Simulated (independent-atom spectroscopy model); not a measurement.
Model calculation of the refractive index n = 1 − δ + i β from Henke atomic scattering factors, independent atoms; the tables cover 30 eV to 30 keV.

The intended calculation: KTbS₂, density 4.196 g/cm³, photon energy 1740 eV.

Question: This was typed. What does the program do?

```yaml
formula: K2TbS
density: 4.196   # g/cm3
photon_energy: 1740   # eV
```

Answer: It runs and returns δ = 2.112e-04, β = 6.967e-05. The atom counts were typed in reverse order, K₂TbS for KTbS₂. The sound input gives δ = 2.089e-04 and β = 6.967e-05.
